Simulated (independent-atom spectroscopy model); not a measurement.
Simulated for a thin foil from relativistic binary-encounter-Bethe cross sections with tabulated yields, Coster-Kronig feeding and branching; no absorption or detector response. Only a fixed set of main lines is modelled (Kα, Kβ; from Sc Lℓ, Lη, Lα, Lβ1-4,6,15, Lγ1-3; from Gd Mα and Mβ, which are rough), and Siegbahn partners within 80 eV are merged at their weighted mean. Lines under 0.5 % are left out. Conditions: 120 keV beam, spectrum up to 20 keV.

Problem. Every element of the compound shows at least one peak. Which elements are present, and in what ratio?

```
energy (keV)  relative intensity
       1.120                 4.7
       1.155                 1.8
       1.282               100.0
       1.317                42.3
       1.384                 5.9
       2.996                89.7
       3.147                52.3
      10.532                72.8
      11.118                 2.3
      11.724                10.6
      12.809                 3.9
      12.968                34.0
      14.970                0.58
      15.619                 7.8
      15.641                 1.6
      16.202                11.8
      16.426                 1.5
      18.980                 2.6
```

In this model the signal per atom, relative to the largest, is 0.558 for the peak at 1.282, 1.00 for the peak at 2.996.

Solution. ThAs₂. Assignments: 1.120 As Lℓ, 1.155 As Lη, 1.282 As Lα1,2, 1.317 As Lβ1, 1.384 As Lβ3,4, 2.996 Th Mα1,2, 3.147 Th Mβ, 10.532 As Kα1,2, 11.118 Th Lℓ, 11.724 As Kβ1,3, 12.809 Th Lα2, 12.968 Th Lα1, 14.970 Th Lβ6, 15.619 Th Lβ2,15, 15.641 Th Lβ4, 16.202 Th Lβ1, 16.426 Th Lβ3, 18.980 Th Lγ1. Intensity over signal per atom gives As 100.0/0.558 ≈ 180, Th 89.7/1.00 ≈ 90, in the ratio 2 : 1.
